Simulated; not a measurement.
## Li3Al: what symmetry allows forces and stress to be

```xyz
4
Lattice="-1.9815 1.9476 4.4164 1.9815 -1.9476 4.4164 1.9838 1.9498 -4.4164" Properties=species:S:1:pos:R:3 pbc="T T T"
Li    0.0011    1.9487    2.1634
Li    1.9827    0.0011    2.2155
Li    0.0000    0.0000    4.4566
Al    0.0000    0.0000   -0.0027
```

These are results of an electronic-structure code, DFT PBEsol, scalar-relativistic, plane waves, PAW, not measurements.

Settings: cutoff 420 eV, Γ-centred mesh 14×14×14 on the computed 4-atom cell, Gaussian smearing of 0.10 eV; no spin polarisation.

This distorted cell has space group C2, with 2 operations.

Question: Without a calculation: in which directions can each atom feel a force?

Answer: A force must be left unchanged by every operation that keeps its atom in place, so it lies in the space that those operations leave fixed. Atoms that the group maps onto each other feel forces of one size.
```
atom site symmetry operations at the site equivalent to atom allowed force (Cartesian)
 Li1              2                       2                   1   along (0.00, 0.00, 1.00)
 Li2              2                       2                   2   along (0.00, 0.00, 1.00)
 Li3              2                       2                   3   along (0.00, 0.00, 1.00)
 Al4              2                       2                   4   along (0.00, 0.00, 1.00)
```

That leaves 4 independent force components of 12, tied by 1 condition that the forces sum to zero, so 3 remain. A relaxation in this cell that keeps the symmetry moves the atoms in these directions alone.

Question: And the stress tensor?

Answer: It must be invariant under the point group, which leaves 4 independent components: yz, xz vanish.

Question: Do the computed values obey this?

Answer: Yes. Forces (eV/Å):
```
Li1  0.000  0.000  0.127
Li2  0.000  0.000  0.028
Li3  0.000  0.000 -0.090
Al4  0.000  0.000 -0.065
```

Stress (GPa, compression positive, xx yy zz yz xz xy): -0.61 -0.46 -1.12 0.00 0.00 -0.05. The program imposes the same operations on density, forces and stress, so this confirms the analysis and is no independent test of the calculation.

The PBEsol single point behind this (4 atoms in its input) took 60 s of wall time on one thread (processor not recorded). The program was a development build.
